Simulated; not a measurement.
# FePbO₃, a known structure type with other elements, at an estimated volume

```yaml
crystal:
  lattice:
    - [2.90614, 2.90960, 0.00000]
    - [2.90614, -2.90960, 0.00000]
    - [0.00000, 0.00000, -4.07945]
  atoms:
    - { symbol: Pb, position: [0.00000, 0.00000, 0.00000] }
    - { symbol: O, position: [0.48200, 0.03800, 0.50000] }
    - { symbol: O, position: [0.96200, 0.51800, 0.50000] }
    - { symbol: O, position: [0.48000, 0.52000, 0.00000] }
    - { symbol: Fe, position: [0.46900, 0.53100, 0.50000] }
```

The numbers come from plane-wave PAW DFT: PBE, spin-orbit coupling, 420 eV, 5×5×5 Γ-centred k points, fermi-dirac occupations (width 0.0827 eV). Nothing was relaxed.

Magnetic state (reached from a saved solution, and it need not be the lowest): Fe5 along (-0.38, 0.81, 0.45).

Moments: Fe5 3.28 μB of spin moment in Bader basins; net size 3.94 μB a cell.
Electronic structure: It is a metal, with about 2.4 states/eV a cell as the mean within 0.25 eV of the Fermi level, mostly O p (71 %) and Fe d (26 %).
Stress: The pressure is -16.5 GPa (compression positive), so with the atoms held at these fractions the cell would first shrink.
Charges: Bader charges in e: Fe +1.70, Pb +1.37, O -1.03. In the mean Fe gives up most and O takes most.
Forces: The largest is on Fe5: 0.67 eV/Å, components (0.00, 0.67, 0.00). It makes 43° with the line to a nearest neighbour, O3 at 2.03 Å, pointing towards it.

Origin: a known structure type with other elements, at an estimated volume, so it need not be a known compound. Caveats: semilocal functionals often miss the gap of such magnets; the k mesh is coarse if the cell is a metal; atoms or cell far from equilibrium; the SCF threshold is loose for a stress.

The run behind this (5 atoms in its input) took 2.2 min of wall time on 2 threads (processor not recorded). The program was a development build.
